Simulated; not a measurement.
ZrAs4Ge2:
```
CELL_PARAMETERS angstrom
      3.86357     0.00000     0.00000
     -1.93179     3.34595     0.00000
      0.00000     0.00000    47.00000
ATOMIC_POSITIONS crystal
  As 0.33333 0.66667 0.39190
  Ge 0.66667 0.33333 0.41547
  As 0.66667 0.33333 0.46701
  Zr 0.00000 0.00000 0.50000
  As 0.33333 0.66667 0.53299
  Ge 0.33333 0.66667 0.58453
  As 0.66667 0.33333 0.60810
```
Free-standing layer in the xy plane with vacuum along z and no interaction between images.

Relaxed with PBE.

### Question
Decompose the optical modes at Γ and say which are infrared and Raman allowed.

### Answer
Point group -3m: 3A1g + 3A2u + 3Eg + 3Eu. Infrared: A2u, Eu. Raman: A1g, Eg.

### Question
Assign frequencies (DFPT, plane-wave PAW PBE).

### Answer
Eg 31, Eu 40, A1g 80, Eg 127, Eu 141, A2u 144, A1g 218, A2u 234, Eg 242, Eu 243, A2u 288, A1g 296 cm⁻¹.

Space group P-3m1 (MA2Z4 (octahedral core, outer Z over the far inner Z)-type). The layer was typed in or built on a layer type; whether it exists free-standing was not checked. The PBE relaxation kept the symmetry of its start; whether a distortion lowers the energy is not shown. The run is not spin-polarised. As this level gives no gap, phonon frequencies hold no LO–TO term and depend on the k-mesh and smearing (Fermi–Dirac, 0.1 eV here).

Potentials: the later of the program's two PAW sets.
